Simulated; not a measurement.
A starting guess for MgF₂:

```yaml
crystal:
  lattice:
    - [4.62130, 0.00000, 0.00000]
    - [0.00000, 4.62130, 0.00000]
    - [0.00000, 0.00000, 3.01590]
  atoms:
    - { symbol: Mg, position: [0.00000, 0.00000, 0.00000] }
    - { symbol: Mg, position: [0.50000, 0.50000, 0.50000] }
    - { symbol: F, position: [0.30280, 0.30280, 0.00000] }
    - { symbol: F, position: [0.19720, 0.80280, 0.50000] }
    - { symbol: F, position: [0.69720, 0.69720, 0.00000] }
    - { symbol: F, position: [0.80280, 0.19720, 0.50000] }
```

What pressure and largest force component does the unnamed program at the PBE level (PAW) find here?

6.2 GPa and 0.04 eV/Å.

Cell and atoms are relaxed under the start's symmetry. What changes?

The volume grows by 6.0 % and the energy changes by -12 meV/atom; space group P4_2/mnm. Structure at the end of this first relaxation, on a coarse k-mesh:
```yaml
crystal:
  lattice:
    - [4.69790, 0.00000, 0.00000]
    - [0.00000, 4.69790, 0.00000]
    - [0.00000, 0.00000, 3.09252]
  atoms:
    - { symbol: Mg, position: [0.00000, 0.00000, 0.00000] }
    - { symbol: Mg, position: [0.50000, 0.50000, 0.50000] }
    - { symbol: F, position: [0.30357, 0.30357, 0.00000] }
    - { symbol: F, position: [0.19643, 0.80357, 0.50000] }
    - { symbol: F, position: [0.69643, 0.69643, 0.00000] }
    - { symbol: F, position: [0.80357, 0.19643, 0.50000] }
```

The cell was relaxed with PBE under the symmetry of its start.

Potentials: the later of the program's two PAW sets.
